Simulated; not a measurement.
Is this LaY4F stable against decomposition?

Method: DFT PBE, scalar-relativistic, plane waves, PAW. All cells share a 420 eV cutoff and Γ-centred k meshes spaced at most about 0.3 Å⁻¹ (2π included). No spin polarisation.

Energies over the elements count from the elements' standard structures at the same level (F₂ as a molecule), with no fitted energy shifts.

Temperature and zero-point effects are left out.

The competitors are the elements and 4 reference phases of this chemical system (from databases or known types: LaF2, LaF3, YF, YF3), relaxed at the same level; other known phases may be missing.

The candidate was reached from: RbBH4 type (F-43m).

```cif
data_structure
_symmetry_space_group_name_H-M 'P 1'
_symmetry_Int_Tables_number 1
_cell_length_a 7.8294
_cell_length_b 7.8294
_cell_length_c 7.8294
_cell_angle_alpha 60.000
_cell_angle_beta 60.000
_cell_angle_gamma 60.000
_cell_volume 339.36
loop_
_atom_site_label
_atom_site_type_symbol
_atom_site_fract_x
_atom_site_fract_y
_atom_site_fract_z
_atom_site_occupancy
La1 La 0.50000 0.50000 0.50000 1
Y1 Y 0.63995 0.63995 0.63995 1
Y2 Y 0.08016 0.63995 0.63995 1
Y3 Y 0.63995 0.63995 0.08016 1
Y4 Y 0.63995 0.08016 0.63995 1
F1 F 0.00000 0.00000 0.00000 1
```

Problem. Into what would it decompose?

Solution. Its formation energy is 1.371 eV/atom. The lowest competing mixture at this composition is this:

| phase | space group | source | share of atoms | ΔE_f (eV/atom) |
| --- | --- | --- | --- | --- |
| La | - | element | 0.1111 | 0.000 |
| Y | - | element | 0.6667 | 0.000 |
| LaF3 | P-3c1 (No. 165) | Materials Project | 0.2222 | -4.139 |

The mixture lies at -0.920 eV/atom, and the candidate lies 2.29 eV/atom above it. The candidate matches no cell in the subsets of the Crystallography Open Database and the Materials Project at hand. The margin is far too high for a likely synthesis.
